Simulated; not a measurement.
CoF2:
```
CoF2
1.0
    3.34812    -3.34812     0.00000
    3.34812     3.34812     0.00000
    0.00000     0.00000     3.21355
Co F
2 4
Direct
  0.00000   0.00000   0.00000
  0.50000   0.50000   0.50000
  0.30319   0.69681   0.00000
  0.80319   0.80319   0.50000
  0.69681   0.30319   0.00000
  0.19681   0.19681   0.50000
```
Starting moments (μB, in the order of the atoms Co Co F F F F): 2.7 -2.7 0.0 0.0 0.0 0.0.

Relaxed with PBE (plane waves, PAW). Indices refer to the conventional cell of P4_2/mnm, a = 4.7350 Å, b = 4.7350 Å, c = 3.2135 Å, α = 90.00°, β = 90.00°, γ = 90.00°.

Simulate the powder diffraction pattern (Cu Kα, λ = 1.54184 Å; lines above 1 %) up to 2θ = 90°.

Simulated powder pattern, Cu Kα, λ = 1.54184 Å (kinematic, ideal powder, no thermal factors, no anomalous dispersion; the 30 strongest lines at most, above 1 %, up to 2θ = 90°):

| 2θ (°) | d (Å) | I/Imax (%) | hkl |
|---|---|---|---|
| 26.62 | 3.348 | 100 | (110) |
| 33.71 | 2.659 | 58 | (101) |
| 38.01 | 2.367 | 8.4 | (200) |
| 38.84 | 2.318 | 19 | (111) |
| 42.70 | 2.118 | 6.0 | (210) |
| 51.70 | 1.768 | 68 | (211) |
| 54.84 | 1.674 | 19 | (220) |
| 57.34 | 1.607 | 11 | (002) |
| 61.98 | 1.497 | 10 | (310) |
| 64.31 | 1.449 | 14 | (112) |
| 65.94 | 1.417 | 24 | (301) |
| 69.22 | 1.357 | 1.4 | (311) |
| 70.88 | 1.329 | 3.1 | (202) |
| 74.07 | 1.280 | 1.4 | (212) |
| 78.72 | 1.216 | 5.8 | (321) |
| 81.27 | 1.184 | 3.7 | (400) |
| 83.37 | 1.159 | 9.6 | (222) |
| 84.34 | 1.148 | 1.1 | (410) |
| 87.38 | 1.116 | 4.5 | (330) |
| 89.46 | 1.095 | 7.1 | (312) |

The workflow started from an entry of the Crystallography Open Database (COD). Its standing as an ambient phase is unchecked. Symmetry was held in the PBE relaxation, as lowered by the spin order; whether a distortion lowers the energy is not shown. Magnetic state: antiferromagnetic, chosen from 5 collinear starts compared on coarse meshes (ties went to the first, and starts can fall back to one state), not a proven ground state. No Hubbard U is applied. Point labels and valley counts follow the cell and symmetry of the run, lower than the named group.

Potentials: the later of the program's two PAW sets.
